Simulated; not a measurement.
MgTe:
```xyz
4
Lattice="4.6088 0.0000 0.0000 -2.3044 3.9913 0.0000 0.0000 0.0000 7.4992" Properties=species:S:1:pos:R:3 pbc="T T T"
Mg     2.3044     1.3304     0.0063
Mg     0.0000     2.6609     3.7559
Te     2.3044     1.3304     4.6822
Te     0.0000     2.6609     0.9326
```

Relaxed with PBE in a plane-wave PAW code. Indices refer to the conventional cell of P6_3mc, a = b = 4.609 Å, c = 7.499 Å, α = β = 90.00°, γ = 120.00°.

Question: Simulate the powder diffraction pattern (Co Kα, λ = 1.79026 Å; lines above 1 %) up to 2θ = 90°.

Answer: Simulated powder pattern, Co Kα, λ = 1.79026 Å (kinematic, ideal powder, no thermal factors, no anomalous dispersion; the 30 strongest lines at most, above 1 %, up to 2θ = 90°):

```tsv
2θ (°)	d (Å)	I/Imax (%)	hkl
25.92	3.991	46	(1 0 -1 0)
27.62	3.750	37	(0002)
29.44	3.523	100	(1 0 -1 1)
38.24	2.733	24	(1 0 -1 2)
45.72	2.304	40	(1 1 -2 0)
49.99	2.119	42	(1 0 -1 3)
53.30	1.996	6.4	(2 0 -2 0)
54.25	1.963	35	(1 1 -2 2)
55.31	1.929	18	(2 0 -2 1)
57.04	1.875	3.0	(0004)
61.08	1.762	6.1	(2 0 -2 2)
63.67	1.697	3.3	(1 0 -1 4)
70.05	1.560	16	(2 0 -2 3)
72.79	1.509	5.1	(2 1 -3 0)
74.49	1.479	15	(2 1 -3 1)
75.98	1.454	8.0	(1 1 -2 4)
79.22	1.404	11	(1 0 -1 5)
79.52	1.400	5.9	(2 1 -3 2)
81.85	1.366	1.7	(2 0 -2 4)
84.57	1.330	7.1	(3 0 -3 0)
87.74	1.292	18	(2 1 -3 3)
```

Symmetry was held in the PBE relaxation; of distortions, only those at the zone centre were tested. Spin–orbit coupling is left out wherever it is not named.

Potentials: the later of the program's two PAW sets.
